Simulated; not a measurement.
Calculated with an electronic-structure code: NiP, relaxation

The input file (plane waves):

```yaml
crystal:
  lattice:
    - [0.0, 2.67447058, 2.67447058]
    - [2.67447058, 0.0, 2.67447058]
    - [2.67447058, 2.67447058, 0.0]
  atoms:
    - { symbol: Ni, position: [0.0, 0.0, 0.0], spin: 3.0 }
    - { symbol: P, position: [0.25, 0.25, 0.25] }
  symmetry: { detect: false, time_reversal: true }
kpoints:
  mp_grid: { grid: [8, 8, 8], shift: [0, 0, 0] }
magnetization:
  spin_polarized: true
scf:
  occupations: { method: fermi_dirac }
  lower_state_search: "off"
hamiltonian:
  pseudopotentials: { kind: paw }
  xc: pbesol
  hubbard:
    projectors: all-electron-ortho-atomic
    sites: [{ species: Ni, l: d, u_eff: 3.68 }]
basis:
  ecutwfc: 420
  fft_grid_basis: typed
relax:
  max_steps: 60
  cell: { p_target: 5.0 }
  f_tol: 0.03
output:
  forces: true
  stress: true
  eigenvalues: true
  bader: true
  populations: true
  elf: true
  write_potential: true
  volumetric_format: npy
  dos:
    e_range: [-12, 8]
    de: 0.05
    projected: { site_lists: { Ni: [Ni], P: [P] } }
checkpoint:
  read: saved_state
```

Run with:

```bash
dft run input.yaml --threads 2 --pin off --max-ram 4096MiB --backend cpu --events-out ev --progress --plain --runs-dir out
```

Origin of the cell: a known structure type with other elements, at an estimated volume, so it need not be a known compound.

The smearing width isn't typed, so it takes its default of 0.1 eV.

The saved state is a converged single point of the same cell.

The program first moved the atoms by about 0.01 Å at random, to leave a saddle point that the symmetry would hold.

Steps («new basis» is an SCF on plane waves selected anew at the same cell):

| step | ΔH (meV/atom) | max force component (eV/Å) | P (GPa) | volume (Å³) | SCF iterations | step was |
| --- | --- | --- | --- | --- | --- | --- |
| 1 | 0.0 | 0.083 | -17.58 | 38.26 | 10 | accepted |
| 2 | -307.0 | 0.079 | -8.56 | 33.05 | 12 | accepted |
| 3 | -381.4 | 0.094 | 10.74 | 28.52 | 12 | accepted |
| 4 | -392.3 | 0.066 | 6.27 | 29.26 | 11 | accepted |
| 5 | -404.6 | 0.120 | 0.59 | 30.08 | 10 | accepted |
| 6 | -413.1 | 0.243 | -2.60 | 30.21 | 12 | accepted |
| 7 | -434.7 | 0.155 | -2.98 | 29.55 | 12 | accepted |
| 8 | -470.9 | 0.147 | 0.33 | 28.16 | 12 | accepted |
| 9 | -506.9 | 0.296 | 5.18 | 26.61 | 11 | accepted |
| 10 | -539.9 | 0.250 | 8.92 | 25.31 | 12 | accepted |
| 11 | -591.1 | 0.141 | 7.09 | 24.96 | 13 | accepted |
| 12 | -645.4 | 0.138 | 4.21 | 24.83 | 12 | accepted |
| 13 | -675.8 | 0.125 | 7.61 | 24.02 | 11 | accepted |
| 14 | -701.0 | 0.046 | 6.32 | 24.38 | 10 | accepted |
| 15 | -711.8 | 0.304 | 6.05 | 24.46 | 9 | accepted |
| 16 | -719.4 | 0.014 | 3.59 | 24.41 | 10 | accepted |
| 17 | -720.3 | 0.008 | 5.17 | 24.27 | 8 | accepted |
| 18 | -720.3 | 0.001 | 5.01 | 24.30 | 7 | accepted |
| 19 | -722.6 | 0.002 | 5.43 | 24.30 | 8 | new basis |
| 20 | -722.9 | 0.002 | 5.07 | 24.31 | 7 | accepted |
| 21 | -722.9 | 0.002 | 5.01 | 24.32 | 6 | accepted |
| 22 | -722.9 | 0.002 | 5.01 | 24.32 | 7 | new basis |

Step 1, with forces in eV/Å:

```xyz
2
Lattice="0.000 2.674 2.674 2.674 0.000 2.674 2.674 2.674 0.000" Properties=species:S:1:pos:R:3:forces:R:3 pbc="T T T" step=1
Ni    0.001   -0.010   -0.002    0.003    0.083    0.028
P     1.339    1.346    1.342   -0.003   -0.083   -0.028
```

Step 2, with forces in eV/Å:

```xyz
2
Lattice="-0.004 2.547 2.547 2.544 -0.001 2.544 2.546 2.546 -0.003" Properties=species:S:1:pos:R:3:forces:R:3 pbc="T T T" step=2
Ni    0.001   -0.007   -0.001    0.002    0.079    0.027
P     1.273    1.279    1.275   -0.002   -0.079   -0.027
```

Step 3, with forces in eV/Å:

```xyz
2
Lattice="-0.015 2.424 2.424 2.414 -0.004 2.414 2.421 2.421 -0.012" Properties=species:S:1:pos:R:3:forces:R:3 pbc="T T T" step=3
Ni    0.001   -0.002    0.000   -0.006   -0.094   -0.032
P     1.207    1.212    1.208    0.006    0.094    0.032
```

Step 4, with forces in eV/Å:

```xyz
2
Lattice="-0.060 2.447 2.442 2.399 -0.017 2.399 2.429 2.434 -0.048" Properties=species:S:1:pos:R:3:forces:R:3 pbc="T T T" step=4
Ni    0.000   -0.019   -0.005    0.001   -0.066   -0.023
P     1.195    1.234    1.206   -0.001    0.066    0.023
```

Step 5, with forces in eV/Å:

```xyz
2
Lattice="-0.197 2.484 2.460 2.313 -0.052 2.316 2.414 2.440 -0.153" Properties=species:S:1:pos:R:3:forces:R:3 pbc="T T T" step=5
Ni    0.000   -0.070   -0.022   -0.066    0.120    0.034
P     1.135    1.287    1.179    0.066   -0.120   -0.034
```

Step 6, with forces in eV/Å:

```xyz
2
Lattice="-0.336 2.509 2.460 2.205 -0.092 2.216 2.375 2.435 -0.262" Properties=species:S:1:pos:R:3:forces:R:3 pbc="T T T" step=6
Ni   -0.001   -0.117   -0.037   -0.138    0.243    0.055
P     1.065    1.329    1.143    0.138   -0.243   -0.055
```

Step 7, with forces in eV/Å:

```xyz
2
Lattice="-0.474 2.527 2.432 2.079 -0.144 2.101 2.301 2.418 -0.366" Properties=species:S:1:pos:R:3:forces:R:3 pbc="T T T" step=7
Ni   -0.007   -0.154   -0.056   -0.155    0.128    0.030
P     0.986    1.353    1.099    0.155   -0.128   -0.030
```

Step 8, with forces in eV/Å:

```xyz
2
Lattice="-0.589 2.544 2.388 1.949 -0.189 1.988 2.198 2.392 -0.437" Properties=species:S:1:pos:R:3:forces:R:3 pbc="T T T" step=8
Ni   -0.013   -0.177   -0.073   -0.147   -0.107   -0.097
P     0.905    1.363    1.059    0.147    0.107    0.097
```

Step 9, with forces in eV/Å:

```xyz
2
Lattice="-0.692 2.589 2.342 1.814 -0.225 1.875 2.077 2.384 -0.488" Properties=species:S:1:pos:R:3:forces:R:3 pbc="T T T" step=9
Ni   -0.017   -0.199   -0.092   -0.154   -0.296   -0.245
P     0.819    1.384    1.026    0.154    0.296    0.245
```

Step 10, with forces in eV/Å:

```xyz
2
Lattice="-0.794 2.684 2.311 1.674 -0.255 1.772 1.939 2.411 -0.521" Properties=species:S:1:pos:R:3:forces:R:3 pbc="T T T" step=10
Ni   -0.020   -0.227   -0.121   -0.158   -0.138   -0.250
P     0.727    1.436    1.013    0.158    0.138    0.250
```

Step 11, with forces in eV/Å:

```xyz
2
Lattice="-0.827 2.793 2.319 1.605 -0.314 1.806 1.768 2.442 -0.477" Properties=species:S:1:pos:R:3:forces:R:3 pbc="T T T" step=11
Ni   -0.045   -0.213   -0.175   -0.140    0.026   -0.141
P     0.684    1.442    1.089    0.140   -0.026    0.141
```

Step 12, with forces in eV/Å:

```xyz
2
Lattice="-0.826 2.850 2.349 1.566 -0.379 1.902 1.615 2.451 -0.428" Properties=species:S:1:pos:R:3:forces:R:3 pbc="T T T" step=12
Ni   -0.075   -0.182   -0.224   -0.130   -0.138   -0.016
P     0.665    1.412    1.181    0.130    0.138    0.016
```

Step 13, with forces in eV/Å:

```xyz
2
Lattice="-0.863 2.885 2.372 1.473 -0.449 1.957 1.448 2.445 -0.424" Properties=species:S:1:pos:R:3:forces:R:3 pbc="T T T" step=13
Ni   -0.091   -0.175   -0.260    0.104   -0.125   -0.059
P     0.607    1.394    1.238   -0.104    0.125    0.059
```

Step 14, with forces in eV/Å:

```xyz
2
Lattice="-0.859 2.790 2.489 1.434 -0.435 2.066 1.455 2.388 -0.457" Properties=species:S:1:pos:R:3:forces:R:3 pbc="T T T" step=14
Ni   -0.083   -0.191   -0.227    0.022   -0.046    0.006
P     0.593    1.376    1.253   -0.022    0.046   -0.006
```

Step 15, with forces in eV/Å:

```xyz
2
Lattice="-0.893 2.725 2.620 1.380 -0.443 2.171 1.415 2.311 -0.478" Properties=species:S:1:pos:R:3:forces:R:3 pbc="T T T" step=15
Ni   -0.076   -0.204   -0.204    0.304   -0.104   -0.094
P     0.553    1.350    1.284   -0.304    0.104    0.094
```

Step 16, with forces in eV/Å:

```xyz
2
Lattice="-0.933 2.688 2.695 1.412 -0.455 2.217 1.397 2.196 -0.440" Properties=species:S:1:pos:R:3:forces:R:3 pbc="T T T" step=16
Ni   -0.052   -0.212   -0.218   -0.014   -0.003    0.012
P     0.522    1.318    1.338    0.014    0.003   -0.012
```

Step 17, with forces in eV/Å:

```xyz
2
Lattice="-0.917 2.680 2.680 1.405 -0.447 2.210 1.403 2.208 -0.444" Properties=species:S:1:pos:R:3:forces:R:3 pbc="T T T" step=17
Ni   -0.054   -0.214   -0.214   -0.008    0.007    0.006
P     0.529    1.323    1.327    0.008   -0.007   -0.006
```

Step 19, with forces in eV/Å:

```xyz
2
Lattice="-0.916 2.682 2.681 1.404 -0.445 2.211 1.404 2.211 -0.445" Properties=species:S:1:pos:R:3:forces:R:3 pbc="T T T" step=19
Ni   -0.055   -0.214   -0.212    0.002    0.000    0.001
P     0.529    1.324    1.326   -0.002    0.000   -0.001
```

Step 22, with forces in eV/Å:

```xyz
2
Lattice="-0.925 2.702 2.702 1.392 -0.438 2.214 1.392 2.214 -0.438" Properties=species:S:1:pos:R:3:forces:R:3 pbc="T T T" step=22
Ni   -0.045   -0.213   -0.211    0.002    0.000    0.000
P     0.512    1.331    1.332   -0.002    0.000    0.000
```

* Enthalpy lowered by: 722.9 meV/atom
* Volume change: -36.45 %
* Final pressure: 5.01 GPa
* Relaxation steps listed: 22

Caveats: a starting moment was lost; no moments, though an odd count or open d shells may carry them; the k mesh is coarse if the cell is a metal; the program displaced the start to leave a saddle point.

It ran for 16 min on 2 threads of Arm Neoverse V1, on a shared host, peak memory 0.7 GiB, from a saved density.
